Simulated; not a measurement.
ZnO in space group Pm-3n (No. 223; Zn on 6c, O on 6d) under volume change, PBE (plane waves, PAW), scaled uniformly.

| V (Å³/atom) | E − E(relaxed) (meV/atom) | P (GPa) | gap on the k-mesh (eV) |
|---|---|---|---|
| 13.732 | 47.2 | 12.12 | 1.11 |
| 14.184 | 19.8 | 7.40 | 1.10 |
| 14.637 | 4.7 | 3.41 | 1.08 |
| 15.090 | 0.0 | 0.01 | 1.05 |
| 15.542 | 4.2 | -2.88 | 1.03 |
| 15.995 | 15.9 | -5.33 | 1.00 |
| 16.448 | 33.9 | -7.41 | 0.96 |

Task: What does a third-order Birch–Murnaghan fit give for V₀, B₀ and B′?

Result: V₀ = 15.09 Å³/atom, B₀ = 104 GPa, B′ = 4.4.

Task: How does the gap respond to pressure near equilibrium?

Result: dE_g/d ln V ≈ -0.8 eV, so dE_g/dP = −(dE_g/d ln V)/B₀ ≈ 8.0 meV/GPa (for the gap sampled on this mesh).

The start of the workflow was typed in or built on a structure type; neither database checked (COD, Materials Project) lists it. It is not the phase usual at ambient conditions (space group No. 186). The cell was relaxed with PBE under the symmetry of its start; its stability against distortions is not shown here.

Potentials: the earlier of the program's two PAW sets.
